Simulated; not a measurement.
Name crystals whose computed values (plane-wave PAW PBEsol) fall in these windows: gap (eV) 0.43 to 0.52; electron conductivity mass (mₑ) 0.51 to 0.71.



| crystal | gap (eV) | electron conductivity mass (mₑ) |
|---|---|---|
| CrAgS2, R3m (Cr on 3a, Ag on 3a, S on 3a, S on 3a) | 0.48 | 0.63 |
Others may fit too.

Spin orders computed, not proven ground states: CrAgS2, R3m (Cr on 3a, Ag on 3a, S on 3a, S on 3a) ferromagnetic. Standing as an ambient phase not checked: CrAgS2, R3m (Cr on 3a, Ag on 3a, S on 3a, S on 3a). The cell was relaxed under the symmetry of its start. Scalar-relativistic: spin–orbit coupling is off unless named, which matters more the heavier the elements.

Potentials: the later of the program's two PAW sets.
